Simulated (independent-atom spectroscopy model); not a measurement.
k-ratios are calculated against notional pure-element standards by Monte Carlo with 8000 tracks; absorption is included, secondary fluorescence is not, and H to Be give no line.

**Question.** At 15 keV and take-off angle 52.5° a compound of density 13.706 g/cm³ gives the k-ratios Ce Lα 0.183, Si Kα 0.0381, Pt Mα 0.707. It holds only these elements. What is its simplest formula?

**Answer.** The composition follows by iterating the matrix correction: CeSiPt₃, with mass fractions Ce 18.6 %, Si 3.7 %, Pt 77.7 %. The matrix corrections, mass fraction over k-ratio, are Ce 1.02, Si 0.98, Pt 1.10; the escaping fractions of the generated X-rays are Ce 0.89, Si 0.68, Pt 0.75.

Run: 0.60 s of CPU time on 1 thread of Intel(R) Xeon(R) Processor @ 2.60GHz (shared host), peak memory 0.87 GiB. The time includes the standards where they had not yet been cached.
